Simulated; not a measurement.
Profile along the Ge–Ge line in Ge (space group P6_3/mmc)

Ge (space group P6_3/mmc)

```cif
data_Ge4
_chemical_formula_sum 'Ge4'
_space_group_name_H-M_alt 'P63/mmc'
_space_group_IT_number 194
_space_group_name_Hall '-P 6c 2c'
_cell_length_a 3.99838
_cell_length_b 3.99838
_cell_length_c 6.59296
_cell_angle_alpha 90.000
_cell_angle_beta 90.000
_cell_angle_gamma 120.000
loop_
_atom_site_label
_atom_site_type_symbol
_atom_site_symmetry_multiplicity
_atom_site_Wyckoff_symbol
_atom_site_fract_x
_atom_site_fract_y
_atom_site_fract_z
_atom_site_occupancy
Ge1 Ge 4 f 0.66667 0.33333 0.06285 1
```

Fields along a shortest Ge–Ge line of a (1 -1 0 0) plane (2.47 Å), from Ge to Ge, interpolated on the slice's grid (step about 0.3 Å). Calculation: PBEsol (plane waves to 420 eV, PAW, scalar-relativistic). k mesh 10×10×5. Near the nuclei the fields are pseudised (PAW); where an atom keeps semicore shells as valence, they peak there. Ge was relaxed with its symmetry unable to fall. This structure of Ge comes from the Materials Project and wasn't matched to a measured cell, so whether it has been observed is unchecked; the measured ambient cells at hand have space group No. 227.

| distance from Ge (Å) | valence electron density (e/Å³) | electron localisation function |
|---|---|---|
| 0.00 | 56.82 | x |
| 0.12 | 47.66 | x |
| 0.25 | 28.26 | x |
| 0.37 | 12.27 | x |
| 0.49 | 4.66 | x |
| 0.62 | 1.98 | 0.25 |
| 0.74 | 1.05 | 0.37 |
| 0.86 | 0.69 | 0.49 |
| 0.99 | 0.56 | 0.62 |
| 1.11 | 0.51 | 0.70 |
| 1.24 | 0.50 | 0.70 |
| 1.36 | 0.51 | 0.70 |
| 1.48 | 0.56 | 0.62 |
| 1.61 | 0.69 | 0.50 |
| 1.73 | 1.05 | 0.36 |
| 1.85 | 1.99 | 0.24 |
| 1.98 | 4.69 | x |
| 2.10 | 12.26 | x |
| 2.22 | 28.14 | x |
| 2.35 | 47.47 | x |
| 2.47 | 56.71 | x |

x: too close to a nucleus for the ELF to mean much.

Density on the Ge–Ge line (2.47 Å) at its midpoint: 0.50 e/Å³. ELF at that point: 0.7. ELF maximum in the middle third of the Ge–Ge line: 0.70, 1.2 Å from Ge.
